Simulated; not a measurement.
Input and command of a calculation (plane waves; scalar-relativistic PAW potentials unless the input names others):

```yaml
crystal:
  lattice:
    - [4.5946666895, 0.0, 0.0]
    - [0.0, 4.5946666895, 0.0]
    - [0.0, 0.0, 4.5946666895]
  atoms:
    - { symbol: Na, position: [0.0, 0.0, 0.0] }
    - { symbol: Li, position: [0.0, 0.5, 0.5] }
    - { symbol: Li, position: [0.5, 0.0, 0.5] }
    - { symbol: Li, position: [0.5, 0.5, 0.0] }
basis:
  ecutwfc: 420
kpoints:
  mp_grid: { grid: [3, 3, 3] }
hamiltonian:
  xc: pbe
scf:
  occupations: { method: cold, width: 0.05 }
output:
  forces: true
  eigenvalues: true
  stress: true
```

```bash
dft run input.yaml --threads 1 --pin off --max-ram 2560MiB --backend cpu --events-out ev --progress --plain --runs-dir out
```

Abridged log:
```
Pseudopotentials: kind: paw
Pseudopotential: Na, paw, valence charge 9, recommended cutoff 420 eV (normal)
Pseudopotential: Li, paw, valence charge 3, recommended cutoff 420 eV (normal)
Functional definition: PBE
Crystal: 4 atoms, lattice volume = 96.998 Å³
Basis set: ecut = 420 eV, 1863 PW (Γ), exchange–correlation on 64×64×64 points (8 copies of the dense FFT grid, shifted against one another)
Bands: 13, of which v1, the nominal top of the filled ones, is band 9 counted from 1 (8 counted from 0)
Symmetry: 48 space group operations
Space group: Pm-3m (ITA 221), of the structure as read, at distance tolerance 4.6e-5 Å
k-points: 4 of 27
Initial density: superposition of atomic densities (neutral atoms: chi_scale 0, normalization atom), corrected by the library's trained network
Initial wavefunctions: pseudopotential atomic-orbital guess
Functional: x = pbe(κ = 0.804, μ = 0.21951497), c = pbe(β = 0.06672455)
SCF iter   1: F=—  HF=-2100.037495 eV  |F-HF|=—  |Δ(HF+E_count)|=         —  Δρ=8.50e-4  dr2=1.06e-3  ethr=1.77e-3  ⟨swp⟩=5.0  Hψ=267  notcnv=0
SCF iter   2: F=—  HF=-2100.037019 eV  |F-HF|=—  |Δ(HF+E_count)|=   4.76e-4  S|Δr|=    0.00e0  Δρ=5.39e-4  dr2=4.70e-4  ethr=5.88e-6  ⟨swp⟩=2.0  Hψ=109  notcnv=0
SCF iter   3: F=—  HF=-2100.037094 eV  |F-HF|=—  |Δ(HF+E_count)|=   7.50e-5  S|Δr|=    0.00e0  Δρ=2.69e-4  dr2=6.10e-5  ethr=2.61e-6  ⟨swp⟩=2.0  Hψ=78  notcnv=0
SCF iter   4: F=—  HF=-2100.037051 eV  |F-HF|=—  |Δ(HF+E_count)|=   4.32e-5  S|Δr|=    0.00e0  Δρ=5.58e-5  dr2=1.93e-6  ethr=3.39e-7  ⟨swp⟩=2.0  Hψ=79  notcnv=0
SCF iter   5: F=—  HF=-2100.037048 eV  |F-HF|=—  |Δ(HF+E_count)|=   2.66e-6  S|Δr|=    0.00e0  Δρ=2.84e-5  dr2=2.95e-7  ethr=1.07e-8  ⟨swp⟩=2.0  Hψ=79  notcnv=0
SCF iter   6: F=-2100.037048 eV  HF=-2100.037048 eV  |F-HF|=8.18e-9  |Δ(HF+E_count)|=   2.62e-7  S|Δr|=    0.00e0  Δρ=3.76e-6  dr2=6.82e-9  ethr=5.56e-10  ⟨swp⟩=4.5  Hψ=176  notcnv=0
SCF 1 converged in 6 iterations: F = -2100.037048 eV  dr2 = 6.82e-9
SCF converged after 6 iterations
Stability not checked: this state was not tested for a lower state beside it, because cold or Methfessel-Paxton smearing, or corrected tetrahedra, fill the levels in a way that the test cannot read (fill_not_monotonic; see scf.lower_state_search)
Free energy (F): -2100.037048 eV
Harris-Foulkes:  -2100.037048 eV  (|F-HF|=8.18e-9)
Internal energy: -2100.033162 eV  (E = F + TS)
E sigma→0 (E₀):  -2100.035753 eV
Entropy (-TS):   -0.003886 eV (-0.972 meV/atom)
Fermi energy:    1.254871 eV
--- Forces (eV/Å), atoms counted from 1 ---
  atom   1  Na     0.00000000     0.00000000     0.00000000
  atom   2  Li     0.00000000     0.00000000     0.00000000
  atom   3  Li     0.00000000     0.00000000     0.00000000
  atom   4  Li     0.00000000     0.00000000     0.00000000
--- Stress (GPa, compression-positive) ---
        0.407570       0.000000       0.000000
        0.000000       0.407570       0.000000
        0.000000       0.000000       0.407570
  P = ⅓ Tr σ = 0.4076 GPa (4.076 kbar)
```

Apart from outputs, empty bands and the relaxation, which only the reference makes, the input differs from a reference run on usual settings in scf.occupations.method: "gaussian" → "cold"; scf.occupations.width: 0.1 → 0.05; kpoints.mp_grid.grid: [10, 10, 10] → [3, 3, 3]. The reference, at the same geometry, ended its own course with pressure 0.03 GPa, largest force 0.000 eV/Å, no gap on the mesh. This run converged in 6 SCF iterations with an energy at zero smearing 67.45 meV/atom above the reference's, pressure 0.41 GPa, largest force 0.000 eV/Å, no gap on the mesh. Its k mesh is looser than usual, and the result moved.

It took 0.63 s on 1 thread of Intel(R) Xeon(R) Processor @ 2.70GHz (shared host), peak memory 0.3 GiB.